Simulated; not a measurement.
Sc₂Al (MoSi2 or CaC2 type), relaxed with r²SCAN (plane waves, PAW): a = 3.144 Å, b = 3.144 Å, c = 12.913 Å, α = 90.00°, β = 90.00°, γ = 90.00°.

* **ΔH_f (eV/atom)**: -0.34
* **B₀ by P(V) fit (GPa)**: 70.1

**Question.** The same phase is relaxed and computed with PBE in the same code. What are the cell and these values now?

**Answer.** a = b = 3.168 Å, c = 12.744 Å, α = β = γ = 90.00°.

- ΔH_f (eV/atom): -0.31
- B₀ by P(V) fit (GPa): 67.4

Constructed cells (a structure type filled with these elements, in neither database checked): Sc2Al, MoSi2 or CaC2 type. All cells were relaxed under the symmetry of their starts (and spin orders); stability against distortions was not tested throughout. Named crystals with no word on spin ran without spin polarisation.

Potentials: the earlier of the program's two PAW sets. The files were generated under PBE; for other functionals the program regenerates the frozen cores, and for LDA and PBEsol the local potential too.

The program is a plane-wave DFT code.

Formation energies count from the lowest solids of the elements computed at the same level, not from gases.
